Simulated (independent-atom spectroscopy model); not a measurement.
Model calculation of the refractive index n = 1 − δ + i β from Henke atomic scattering factors, independent atoms; the tables cover 30 eV to 30 keV.

The intended calculation: BaMg₃, density 2.909 g/cm³, photon energy 6403.8 eV.

Q: This was typed. What does the program do?

```yaml
formula: BaMg3
density: 2909   # g/cm3
photon_energy: 6403.8   # eV
```

A: It runs and returns δ = 1.233e-02, β = 1.911e-03. The density was typed in kg/m³, 1000 times too large, and δ and β scale with it. The sound input gives δ = 1.233e-05 and β = 1.911e-06.
